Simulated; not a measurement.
Sn (diamond), relaxed and computed with several functionals (plane waves, PAW).

```csv
functional,a (Å),B₀ by P(V) fit (GPa),K_Hill (GPa),G_Hill (GPa),Θ_D (K)
r²SCAN+D4,6.543,44.0,44.2,25.2,214
PBE+D3(BJ),?,?,?,?,?
PBEsol,6.541,41.3,41.4,21.3,197
```

Problem. What belongs in the gaps?

Solution. 
- PBE+D3(BJ), a (Å): 6.573
- PBE+D3(BJ), B₀ by P(V) fit (GPa): 38.5
- PBE+D3(BJ), K_Hill (GPa): 39.8
- PBE+D3(BJ), G_Hill (GPa): 20.6
- PBE+D3(BJ), Θ_D (K): 194

Not the usual ambient phase: Sn, diamond. All cells were relaxed under the symmetry of their starts (and spin orders); stability against distortions was not tested throughout. Spin–orbit coupling is left out wherever it is not named.

Potentials: the later of the program's two PAW sets.

The program is a plane-wave DFT code.
